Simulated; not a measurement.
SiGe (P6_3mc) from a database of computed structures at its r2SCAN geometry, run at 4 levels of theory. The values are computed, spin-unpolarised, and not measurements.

The LDA input:
```yaml
crystal:
  lattice:
    - [3.9049890882, 0.0, 0.0]
    - [-1.9524945441, 3.3818197519, 0.0]
    - [0.0, 0.0, 6.4498743342]
  atoms:
    - { symbol: Si, position: [0.6666666667, 0.3333333333, 0.8745216356] }
    - { symbol: Si, position: [0.3333333333, 0.6666666667, 0.3745216356] }
    - { symbol: Ge, position: [0.6666666667, 0.3333333333, 0.5004773644] }
    - { symbol: Ge, position: [0.3333333333, 0.6666666667, 0.0004773644] }
kpoints:
  mp_grid: { grid: [12, 12, 4] }
  band_path:
    path:
      - [0.0, 0.0, 0.0]
      - [0.5, 0.0, 0.0]
      - [0.3333333333, 0.3333333333, 0.0]
      - [0.0, 0.0, 0.5]
      - [0.5, 0.0, 0.5]
      - [0.3333333333, 0.3333333333, 0.5]
      - [0.0, 0.5, 0.0]
    npoints: 1
hamiltonian:
  xc: lda
  pseudopotentials: { paw: { folder: soft_1 } }
scf:
  occupations: { method: fixed }
  n_extra_bands: 5
output:
  forces: true
  stress: true
  eigenvalues: true
```

Main results, then, where recorded, the levels near the gap in eV from the Fermi energy (columns number the bands from 0), one row a point of the path (Γ, M, K, A, L, H, M):
```
Crystal: 4 atoms, lattice volume = 85.177 Å³
Symmetry: 12 space group operations
Space group: P63mc (ITA 186)
```
```
Basis set: ecut = 420 eV, 1689 PW (Γ)
k-points: 57 of 576 (time reversal used)
SCF converged after 8 iterations
Free energy (F): -9648.646223 eV
Fermi energy:    7.425972 eV
--- Forces (eV/Å), atoms counted from 1 ---
  atom   1  Si      0.00000      0.00000      0.01152
  atom   2  Si      0.00000      0.00000      0.01152
  atom   3  Ge      0.00000      0.00000    -0.01152
  atom   4  Ge      0.00000      0.00000    -0.01152
--- Stress (GPa, compression-positive) ---
       -2.144326       0.000000       0.000000
        0.000000      -2.144326       0.000000
        0.000000       0.000000      -2.111950
  P = ⅓ Tr σ = -2.1335 GPa (-21.335 kbar)
```
```tsv
band_13	band_14	band_15	band_16	band_17	band_18	band_19	band_20
-1.567	-1.567	-0.312	0.000	0.000	0.350	1.321	2.043
-6.408	-4.734	-3.148	-3.001	-1.514	0.360	1.925	3.196
-7.095	-5.207	-3.622	-3.622	-3.362	1.002	4.718	4.718
-4.578	-0.956	-0.956	-0.956	-0.956	1.145	1.145	3.088
-7.593	-2.587	-2.587	-2.496	-2.496	0.594	0.594	1.805
-7.762	-4.497	-4.497	-2.086	-2.086	1.324	1.324	3.721
-6.408	-4.734	-3.148	-3.001	-1.514	0.360	1.925	3.196
```

LDA gives a direct gap of 0.35 eV at Γ. The lowest empty level at M lies only 10 meV higher, so the place of the conduction bottom isn't settled.

Question: In the first input these blocks are replaced (the band path and keys that only write files left aside):
```yaml
kpoints:
  mp_grid: { grid: [6, 6, 4] }
hamiltonian:
  xc: hse06
  pseudopotentials: { paw: { folder: soft_1 } }
```
What comes out?

Answer:
```
Basis set: ecut = 420 eV, 1689 PW (Γ)
k-points: 21 of 144 (time reversal used)
Exchange kernel: α = 0.2500, screened, ω = 0.2079 Å⁻¹, Wigner–Seitz truncation, v(0) = 1046.6998 eV·Å³, q-mesh 6×6×4
hybrid outer 1: dexx = +1.415e-2 eV, tail = 6.55e-5 eV
hybrid outer 2: dexx = +9.988e-7 eV, tail = 2.25e-8 eV, Δε = 4.23e-3 eV, ΔF = 5.70e-4 eV/Å
hybrid SCF converged: 2 outer / 11 inner (+5 warm-up)
Free energy (F): -9864.176440 eV
Fermi energy:    7.374085 eV
--- Forces (eV/Å), atoms counted from 1 ---
  atom   1  Si      0.00000      0.00000      0.01322
  atom   2  Si      0.00000      0.00000      0.01322
  atom   3  Ge      0.00000      0.00000    -0.01321
  atom   4  Ge      0.00000      0.00000    -0.01321
--- Stress (GPa, compression-positive) ---
        0.360036       0.000000       0.000000
        0.000000       0.360036       0.000000
        0.000000       0.000000       0.147871
  P = ⅓ Tr σ = 0.2893 GPa (2.893 kbar)
```
```tsv
band_13	band_14	band_15	band_16	band_17	band_18	band_19	band_20
-1.723	-1.723	-0.328	0.000	0.000	1.095	2.345	2.730
-7.004	-5.162	-3.456	-3.202	-1.664	0.974	2.730	3.899
-7.773	-5.666	-3.932	-3.932	-3.667	1.601	5.802	5.802
-4.919	-1.041	-1.041	-1.041	-1.041	1.946	1.946	3.841
-8.345	-2.791	-2.791	-2.734	-2.734	1.266	1.266	2.452
-8.552	-4.884	-4.884	-2.278	-2.278	2.034	2.034	4.501
-7.004	-5.162	-3.456	-3.202	-1.664	0.974	2.730	3.899
```
With HSE06 the valence top lies at Γ and the conduction bottom at M, 0.97 eV higher; the smallest vertical gap, at Γ, is 1.10 eV. The mean stress, +0.3 GPa, is small, and the program warns that its thresholds are loose for a hybrid's stress.

DDH-PBE0. Against the first input these blocks differ (the band path and keys that only write files left aside):
```yaml
crystal:
  # lattice and atoms as above
  host: atoms
kpoints:
  mp_grid: { grid: [6, 6, 4] }
hamiltonian:
  xc:
    exchange: pbe
    correlation: pbe
    exx: { coeff: inverse_dielectric }
  pseudopotentials: { paw: { folder: soft_1 } }
```

```
ε∞ on k-mesh 6×6×4 of a primitive cell: xx 13.7886, yy 13.7886, zz 14.9225; 3/Tr ε∞, of that cell with its empty space = 0.0705886436019374
Basis set: ecut = 420 eV, 1689 PW (Γ)
k-points: 21 of 144 (time reversal used)
hybrid outer 1: dexx = +5.106e-4 eV, tail = 6.94e-7 eV
hybrid outer 2: dexx = +1.902e-9 eV, tail = 1.12e-9 eV, Δε = 4.69e-4 eV, ΔF = 8.56e-5 eV/Å
hybrid SCF converged: 2 outer / 8 inner (+5 warm-up)
Free energy (F): -9862.248449 eV
Fermi energy:    7.513611 eV
--- Forces (eV/Å), atoms counted from 1 ---
  atom   1  Si      0.00000      0.00000      0.00646
  atom   2  Si      0.00000      0.00000      0.00646
  atom   3  Ge      0.00000      0.00000    -0.00646
  atom   4  Ge      0.00000      0.00000    -0.00646
--- Stress (GPa, compression-positive) ---
        1.726590       0.000000       0.000000
        0.000000       1.726590       0.000000
        0.000000       0.000000       1.504704
  P = ⅓ Tr σ = 1.6526 GPa (16.526 kbar)
```
```tsv
band_13	band_14	band_15	band_16	band_17	band_18	band_19	band_20
-1.624	-1.624	-0.312	0.000	0.000	0.803	1.892	2.426
-6.599	-4.881	-3.258	-3.069	-1.571	0.768	2.391	3.639
-7.316	-5.358	-3.733	-3.733	-3.471	1.406	5.264	5.264
-4.686	-0.990	-0.990	-0.990	-0.990	1.614	1.614	3.497
-7.835	-2.656	-2.656	-2.583	-2.583	1.024	1.024	2.201
-8.022	-4.628	-4.628	-2.156	-2.156	1.749	1.749	4.188
-6.599	-4.881	-3.258	-3.069	-1.571	0.768	2.391	3.639
```

The DDH-PBE0 gap is indirect, 0.77 eV (Γ to M), below the direct gap of 0.80 eV at Γ. The lowest empty level at Γ lies only 35 meV higher, so the place of the conduction bottom isn't settled. The mean pressure is +1.7 GPa (compression positive), so DDH-PBE0 would enlarge the cell's volume. (The program warns that its thresholds are loose for a hybrid's stress.)

PBE0. Against the first input these blocks differ (the band path and keys that only write files left aside):
```yaml
kpoints:
  mp_grid: { grid: [6, 6, 4] }
hamiltonian:
  xc: pbe0
  pseudopotentials: { paw: { folder: soft_1 } }
```

```
Basis set: ecut = 420 eV, 1689 PW (Γ)
k-points: 21 of 144 (time reversal used)
hybrid outer 1: dexx = +2.105e-2 eV, tail = 9.24e-5 eV
hybrid outer 2: dexx = +3.581e-6 eV, tail = 5.81e-8 eV, Δε = 4.83e-3 eV, ΔF = 8.00e-4 eV/Å
hybrid SCF converged: 2 outer / 11 inner (+5 warm-up)
Free energy (F): -9864.510365 eV
Fermi energy:    7.052241 eV
--- Forces (eV/Å), atoms counted from 1 ---
  atom   1  Si      0.00000      0.00000      0.01056
  atom   2  Si      0.00000      0.00000      0.01056
  atom   3  Ge      0.00000      0.00000    -0.01056
  atom   4  Ge      0.00000      0.00000    -0.01056
--- Stress (GPa, compression-positive) ---
        0.159531       0.000000       0.000000
        0.000000       0.159531       0.000000
        0.000000       0.000000      -0.044945
  P = ⅓ Tr σ = 0.0914 GPa (0.914 kbar)
```
```tsv
band_13	band_14	band_15	band_16	band_17	band_18	band_19	band_20
-1.742	-1.742	-0.315	0.000	0.000	1.727	2.973	3.391
-7.106	-5.257	-3.506	-3.265	-1.690	1.620	3.389	4.576
-7.878	-5.773	-4.007	-4.007	-3.740	2.241	6.512	6.512
-5.011	-1.057	-1.057	-1.057	-1.057	2.585	2.585	4.518
-8.458	-2.826	-2.826	-2.777	-2.777	1.900	1.900	3.112
-8.662	-4.982	-4.982	-2.305	-2.305	2.685	2.685	5.182
-7.106	-5.257	-3.506	-3.265	-1.690	1.620	3.389	4.576
```

With PBE0 the valence top lies at Γ and the conduction bottom at M, 1.62 eV higher; the smallest vertical gap, at Γ, is 1.73 eV. The mean stress, +0.1 GPa, is small, and the program warns that its thresholds are loose for a hybrid's stress.

The hybrids run on coarser meshes, which limits their stresses and small splittings of levels.

Totals of different functionals can't be compared.

Spin-orbit coupling is left out.

The potentials weren't made for LDA, which the program warns of.

The PAW potentials are those of the set soft_1; totals can't be set beside those of other sets.

Run times: 8 timed runs behind this (inputs of 4 atoms) needed 12 s to 9.4 min of wall time each (median 2.5 min), on 2 threads of Arm Neoverse N1. Of these: LDA single point, 12 s; PBE band structure, 18 s; r2SCAN relaxation, 30 s; PBE relaxation, 37 s; HSE06 single point, 4.4 min; PBE0 single point, 4.5 min. Launch command: `dft run input.yaml --threads 2 --pin off --max-ram 2211MiB --backend cpu --events-out ev --progress --plain --runs-dir out`. The times give a sense of scale, and aren't a controlled comparison. The machines were shared with other jobs. The program was a development build.
